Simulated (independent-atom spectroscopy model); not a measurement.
**Simulated characterisation of Y₃Co**

Density 5.116 g/cm³ (from a DFT-relaxed cell); formula mass 326 g/mol; mass fractions Y 81.9 %, Co 18.1 %.

**Electron mean free paths.** Calculated: TPP-2M for λ, Dirac partial waves of free atoms for elastic scattering, and the effective attenuation length L = λ(1 − 0.738 ω), ω being the single-scattering albedo. The TPP-2M gap parameter is set to 0, which shortens the paths if the solid is an insulator. Both formulas are extrapolated above 2 keV.

TPP-2M valence count per formula unit: 18; free-electron plasmon energy 15.3 eV.

| energy (eV) | inelastic λ (nm) | elastic (nm) | transport (nm) | albedo | attenuation length (nm) |
| --- | --- | --- | --- | --- | --- |
| 100 | 0.539 | 0.265 | 1.12 | 0.324 | 0.410 |
| 147 | 0.636 | 0.336 | 1.30 | 0.328 | 0.482 |
| 200 | 0.749 | 0.405 | 1.46 | 0.338 | 0.562 |
| 283 | 0.924 | 0.496 | 1.83 | 0.335 | 0.695 |
| 500 | 1.36 | 0.681 | 2.99 | 0.312 | 1.04 |
| 1000 | 2.26 | 0.999 | 6.49 | 0.259 | 1.83 |
| 3000 | 5.40 | 1.94 | 28.3 | 0.160 | 4.76 |
| 10000 | 14.8 | 4.36 | 176 | 0.078 | 13.9 |

**X-ray fluorescence.** Calculated with the Sherman equation for a thick sample under monochromatic light: primary fluorescence only, ideal detector. Only a fixed set of main lines is modelled (Kα, Kβ; from Sc Lℓ, Lη, Lα, Lβ1-4,6,15, Lγ1-3; from Gd Mα and Mβ, which are rough), and Siegbahn partners within 80 eV are merged at their weighted mean. Lines under 1 keV or 0.3 % are left out.

Conditions: 22.163 keV photons, incidence 30°, take-off 60° from the surface.

| energy (keV) | assignment | relative intensity | depth (μm) |
| --- | --- | --- | --- |
| 1.922 | Y Lα1,2 | 0.36 | 1.5 |
| 6.925 | Co Kα1,2 | 2.3 | 6.9 |
| 7.649 | Co Kβ1,3 | 0.37 | 8.2 |
| 14.933 | Y Kα1,2 | 100.0 | 15 |
| 16.734 | Y Kβ1,3 | 17.4 | 16 |
| 17.013 | Y Kβ2 | 2.4 | 17 |

The depth is the 1/e sampling depth of each line in this geometry.

**Electron-excited X-ray lines.** Simulated for a thin foil from relativistic binary-encounter-Bethe cross sections with tabulated yields, Coster-Kronig feeding and branching; no absorption or detector response. Only a fixed set of main lines is modelled (Kα, Kβ; from Sc Lℓ, Lη, Lα, Lβ1-4,6,15, Lγ1-3; from Gd Mα and Mβ, which are rough), and Siegbahn partners within 80 eV are merged at their weighted mean. Lines under 0.5 % are left out.

Conditions: 200 keV beam, spectrum up to 10 keV.

| energy (keV) | assignment | relative intensity |
| --- | --- | --- |
| 0.678 | Co Lℓ | 2.3 |
| 0.693 | Co Lη | 0.62 |
| 0.776 | Co Lα1,2 | 26.7 |
| 0.791 | Co Lβ1 | 7.6 |
| 0.866 | Co Lβ3,4 | 1.5 |
| 1.686 | Y Lℓ | 3.9 |
| 1.762 | Y Lη | 1.5 |
| 1.922 | Y Lα1,2 | 100.0 |
| 1.996 | Y Lβ1 | 42.6 |
| 2.035 | Y Lβ6 | 0.61 |
| 2.068 | Y Lβ3,4 | 6.3 |
| 2.078 | Y Lβ2,15 | 0.51 |
| 2.347 | Y Lγ2,3 | 0.87 |
| 6.925 | Co Kα1,2 | 32.1 |
| 7.649 | Co Kβ1,3 | 4.3 |

**Photoelectron survey.** Simulated without chemical shifts from Dirac-Slater cross sections, dipole angular factors and TPP-2M paths; analyser transmission is flat. The TPP-2M gap parameter is set to 0, which shortens the paths if the solid is an insulator. At this photon energy non-dipole terms are ignored and TPP-2M is extrapolated. Listed are full shells bound by more than 14 eV, with kinetic energy above 150 eV and area above 1 % of the strongest (a doublet is listed only if both partners pass the cuts on binding and kinetic energy, and then whole if its stronger partner passes 1 %); Auger lines and the 2s levels of N, O and F are left out, and shallow levels are bands in real solids.

Conditions: photon energy 9251.7 eV, 54.7° between source and analyser.

| binding energy (eV) | assignment | relative intensity |
| --- | --- | --- |
| 23.1 | Y 4p3/2 | 2.2 |
| 24.4 | Y 4p1/2 | 1.2 |
| 43.8 | Y 4s | 3.4 |
| 101.0 | Co 3s | 2.0 |
| 155.8 | Y 3d5/2 | 1.8 |
| 157.7 | Y 3d3/2 | 1.3 |
| 298.8 | Y 3p3/2 | 17.0 |
| 310.6 | Y 3p1/2 | 9.6 |
| 392.0 | Y 3s | 21.2 |
| 778.1 | Co 2p3/2 | 5.6 |
| 793.2 | Co 2p1/2 | 3.0 |
| 925.1 | Co 2s | 13.0 |
| 2080.0 | Y 2p3/2 | 94.5 |
| 2156.0 | Y 2p1/2 | 53.0 |
| 2373.0 | Y 2s | 100.0 |
| 7709.0 | Co 1s | 45.2 |
